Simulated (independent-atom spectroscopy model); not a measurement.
## X-ray reflectivity of TaN / MgO

Calculated: specular X-ray reflectivity by Parratt recursion with Névot-Croce roughness and Henke factors; no beam divergence or background; θ is the grazing angle of incidence, not 2θ. Photon energy 17479.3 eV; layers from the top.

| layer | density (g/cm³) | thickness (nm) | roughness of its top (nm) |
| --- | --- | --- | --- |
| TaN | 12.27 | 4.59 | 0.78 |
| MgO | 3.58 | substrate | 0.7 |

```csv
θ (°),log₁₀ R
0.1,-0.05
0.15,-0.26
0.2,-0.53
0.25,-0.86
0.3,-1.27
0.35,-1.76
0.4,-2.37
0.45,-3.25
0.5,-4.28
0.55,-3.72
0.6,-3.57
0.65,-3.66
0.7,-3.89
0.75,-4.25
0.8,-4.74
0.85,-5.48
0.9,-7.11
0.95,-6.53
1,-6.15
1.05,-6.17
1.1,-6.36
1.15,-6.68
1.2,-7.12
1.25,-7.70
1.3,-8.48
```

The reflectivity stays below one half from 0.2° on. Away from its ends the grid shows 2 minima deeper than 0.02 in log₁₀ R, and log₁₀ R is -8.5 at 1.3°.
